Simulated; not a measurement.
SrTe:
```cif
data_Sr4Te4
_chemical_formula_sum 'Sr4 Te4'
_space_group_name_H-M_alt 'Fm-3m'
_space_group_IT_number 225
_space_group_name_Hall '-F 4 2 3'
_cell_length_a 6.52597
_cell_length_b 6.52597
_cell_length_c 6.52597
_cell_angle_alpha 90.000
_cell_angle_beta 90.000
_cell_angle_gamma 90.000
loop_
_atom_site_label
_atom_site_type_symbol
_atom_site_symmetry_multiplicity
_atom_site_Wyckoff_symbol
_atom_site_fract_x
_atom_site_fract_y
_atom_site_fract_z
_atom_site_occupancy
Sr1 Sr 4 a 0.00000 0.00000 0.00000 1
Te1 Te 4 b 0.50000 0.50000 0.50000 1
```
(The calculation used a cell of 2 atoms; values per cell refer to that cell.)

Relaxed with LDA.

Decompose the optical modes at the zone centre into irreducible representations, and say which are infrared and Raman allowed.

Point group m-3m: Γ_opt = T1u. Infrared: T1u. Raman: none.

Assign frequencies (DFPT, DFT-LDA with PAW potentials; without the LO–TO term).

T1u 125 cm⁻¹.

The LDA relaxation kept the symmetry of its start; of distortions, only those at the zone centre were tested. Spin–orbit coupling is left out wherever it is not named.

Potentials: the later of the program's two PAW sets.
